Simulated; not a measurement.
IrO2:
```cif
data_Ir2O4
_chemical_formula_sum 'Ir2 O4'
_space_group_name_H-M_alt 'P 1'
_space_group_IT_number 1
_cell_length_a 4.48691
_cell_length_b 4.48691
_cell_length_c 3.16222
_cell_angle_alpha 90.000
_cell_angle_beta 90.000
_cell_angle_gamma 90.000
loop_
_space_group_symop_operation_xyz
  'x, y, z'
loop_
_atom_site_label
_atom_site_type_symbol
_atom_site_fract_x
_atom_site_fract_y
_atom_site_fract_z
_atom_site_occupancy
Ir1 Ir 0.00000 0.00000 0.00000 1
Ir2 Ir 0.50000 0.50000 0.50000 1
O1 O 0.30871 0.30871 0.00000 1
O2 O 0.80871 0.19129 0.50000 1
O3 O 0.19129 0.80871 0.50000 1
O4 O 0.69129 0.69129 0.00000 1
```

Relaxed with r²SCAN.

### Question
Which orbitals make up the states near the Fermi level in DFT-r²SCAN with PAW potentials?

### Answer
Within 0.5 eV of the Fermi level: Ir 5d 56 %, O 2p 42 %. Projections are on Löwdin-orthogonalised atomic valence shells; empty p or d shells of many metals are not among them.

### Question
Tabulate the density of states.

### Answer
States/eV per cell of 6 atoms, in 0.25 eV bins, energy from the Fermi level.

```tsv
E (eV)	total	O 2p	Ir 5d	O 2s
-7.85	3.43	2.16	1.15	0.02
-7.60	1.44	0.91	0.45	0.02
-7.35	2.71	1.83	0.70	0.05
-7.10	2.71	1.84	0.70	0.05
-6.85	3.08	2.11	0.78	0.06
-6.60	3.17	2.19	0.80	0.06
-6.35	2.91	2.05	0.71	0.06
-6.10	3.13	2.23	0.75	0.06
-5.85	4.82	3.56	1.05	0.08
-5.60	5.72	4.22	1.29	0.07
-5.35	4.77	3.47	1.16	0.05
-5.10	5.11	3.71	1.28	0.04
-4.85	4.16	3.06	1.00	0.02
-4.60	3.64	2.75	0.81	0.02
-4.35	3.48	2.75	0.65	0.02
-4.10	3.28	2.63	0.58	0.02
-3.85	2.99	2.45	0.49	0.02
-3.60	3.21	2.78	0.38	0.01
-3.35	2.15	1.92	0.20	0.01
-3.10	0.96	0.85	0.10	0.00
-2.85	0.56	0.49	0.06	0.00
-2.60	0.84	0.28	0.55	0.00
-2.35	3.56	0.58	2.91	0.01
-2.10	4.84	0.82	3.90	0.02
-1.85	8.89	1.39	7.26	0.05
-1.60	5.79	1.33	4.28	0.02
-1.35	4.56	1.34	3.12	0.01
-1.10	3.26	1.12	2.07	0.01
-0.85	1.53	0.57	0.94	0.01
-0.60	1.60	0.63	0.94	0.01
-0.35	2.87	1.18	1.64	0.01
-0.10	2.82	1.17	1.59	0.01
0.15	2.95	1.25	1.64	0.00
0.40	2.96	1.27	1.63	0.00
0.65	1.24	0.54	0.68	0.00
0.90	0.36	0.15	0.20	0.00
1.15	0.16	0.06	0.09	0.00
1.40	0.17	0.01	0.12	0.03
1.65	1.43	0.12	1.02	0.24
1.90	1.48	0.21	1.01	0.22
2.15	1.63	0.30	1.06	0.22
2.40	2.06	0.46	1.30	0.24
2.65	2.26	0.57	1.38	0.24
2.90	1.90	0.51	1.11	0.19
3.15	1.98	0.57	1.12	0.18
3.40	1.87	0.59	1.04	0.14
3.65	2.35	0.83	1.29	0.13
3.90	2.87	1.10	1.55	0.11
4.15	3.08	1.26	1.63	0.08
4.40	2.76	1.17	1.45	0.06
4.65	2.23	0.97	1.16	0.04
```

Space group P4_2/mnm (rutile). The cell was relaxed with r²SCAN under the symmetry of its start; of distortions, only those at the zone centre were tested. The run is not spin-polarised. The volume moved by -15 % from the start of the relaxation. Spin–orbit coupling is left out wherever it is not named.

Potentials: the later of the program's two PAW sets.
